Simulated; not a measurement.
CaCd$_{2}$P$_{2}$:
```
CELL_PARAMETERS angstrom
      4.24693     0.00000     0.00000
     -2.12347     3.67795     0.00000
      0.00000     0.00000     6.92755
ATOMIC_POSITIONS crystal
  Ca 0.00000 0.00000 0.00000
  Cd 0.33333 0.66667 0.63828
  Cd 0.66667 0.33333 0.36172
  P  0.66667 0.33333 0.76125
  P  0.33333 0.66667 0.23875
```

Relaxed with PBEsol. Special points in fractions of this cell's reciprocal vectors: Γ (0.000, 0.000, 0.000); M (0.500, 0.000, 0.000); K (0.333, 0.333, 0.000); A (0.000, 0.000, 0.500); L (0.500, 0.000, 0.500); H (0.333, 0.333, 0.500).

**Question.** List the band energies nearest the valence-band maximum at these points for PBEsol with spin–orbit coupling (plane waves, PAW).

**Answer.** In eV from the valence-band maximum; about four levels below and three above (degenerate sets whole), none deeper than 8.9 eV; points with the same levels are listed once.

```
k                    below                above
-  -----------------------  -------------------
Γ    -0.03 -0.03 0.00 0.00  0.86 0.86 1.09 1.09
M  -2.19 -2.19 -1.38 -1.38  1.14 1.14 2.53 2.53
K  -2.43 -2.43 -2.03 -2.03  2.51 2.51 2.89 2.89
A  -0.63 -0.63 -0.58 -0.58  1.07 1.07 1.80 1.80
L  -1.24 -1.24 -1.03 -1.03  1.40 1.40 1.95 1.95
H  -1.61 -1.61 -1.59 -1.59  2.14 2.14 2.14 2.14
```

Space group P-3m1. The workflow started from a Materials Project entry (that database holds measured and hypothetical structures alike); the Crystallography Open Database files this formula in space group No. 164, but the cells were not matched. Its standing as an ambient phase is unchecked. Symmetry was held in the PBEsol relaxation; whether a distortion lowers the energy is not shown.

Potentials: the later of the program's two PAW sets.
